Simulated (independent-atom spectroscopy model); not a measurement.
Calculated: specular X-ray reflectivity by Parratt recursion with Névot-Croce roughness and Henke factors; no beam divergence or background; θ is the grazing angle of incidence, not 2θ. Photon energy 8047.8 eV (λ = 1.5406 Å).

Q: A film of LiNbO₃ lies on SiO₂ (density 2.2 g/cm³, roughness 0.72 nm). What thickness, density and surface roughness give this curve?

(θ (°), log₁₀ R): (0.080, -0.01), (0.110, -0.01), (0.140, -0.02), (0.170, -0.03), (0.200, -0.03), (0.230, -0.05), (0.260, -0.09), (0.290, -0.34), (0.320, -1.24), (0.350, -0.96), (0.380, -1.41), (0.410, -1.97), (0.440, -1.62), (0.470, -1.70), (0.500, -2.19), (0.530, -2.46), (0.560, -2.14), (0.590, -2.17), (0.620, -2.53), (0.650, -2.92), (0.680, -2.64), (0.710, -2.53), (0.740, -2.73), (0.770, -3.16), (0.800, -3.13), (0.830, -2.90), (0.860, -2.93), (0.890, -3.22), (0.920, -3.50), (0.950, -3.31), (0.980, -3.18), (1.010, -3.30), (1.040, -3.60), (1.070, -3.70), (1.100, -3.51), (1.130, -3.46), (1.160, -3.63), (1.190, -3.88), (1.220, -3.86), (1.250, -3.71)

A: The curve was made with thickness 30.3 nm, density 4.02 g/cm³ and roughness 0.13 nm. In a fit the fringe spacing fixes the thickness, the fringe contrast, and the critical angle where the film's is the higher one, the density, and the decay at high angle the roughness. Three successive clear minima on this grid, from 0.92° to 1.19°, give λ/(2Δsin θ) ≈ 33 nm without a refraction correction.
